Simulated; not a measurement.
Here is the system:

LiTaO$_{3}$:
```xyz
10
Lattice="2.5679 1.4826 4.5986 -2.5679 1.4826 4.5986 0.0000 -2.9651 4.5986" Properties=species:S:1:pos:R:3 pbc="T T T"
Li     0.0000     0.0000     3.8993
Li     0.0000     0.0000    10.7972
Ta     0.0000     0.0000    13.7893
Ta     0.0000     0.0000     6.8914
O      1.0035    -1.3186     7.8452
O     -1.6437    -0.2098     7.8452
O      0.6402     1.5284     7.8452
O     -0.6402    -1.4368     5.5459
O      1.5644     0.1640     5.5459
O     -0.9242     1.2728     5.5459
```

This is the r²SCAN-relaxed structure. x, y and z are the axes in which the lattice vectors are written.

### Question
All from the unnamed program at the r²SCAN level (PAW), unless another level is named. Estimate the electron effective mass, band 1 of 2 at the edge.

### Answer
2.9 along x, 0.63 along z (mₑ).

### Question
And the weight of the valence-edge state by species (Voronoi cells)?

### Answer
O 96 %.

### Question
And the weight of the conduction-edge state by species (Voronoi cells)?

### Answer
Ta 69 %, O 30 %.

Space group R3c. The cell was relaxed with r²SCAN under the symmetry of its start; of distortions, only those at the zone centre were tested. No spin polarisation was allowed. Scalar-relativistic: spin–orbit coupling is off unless named, which matters more the heavier the elements.

Potentials: the earlier of the program's two PAW sets.

Edges and masses are those of Kohn–Sham bands, whose gap is no quasiparticle gap.
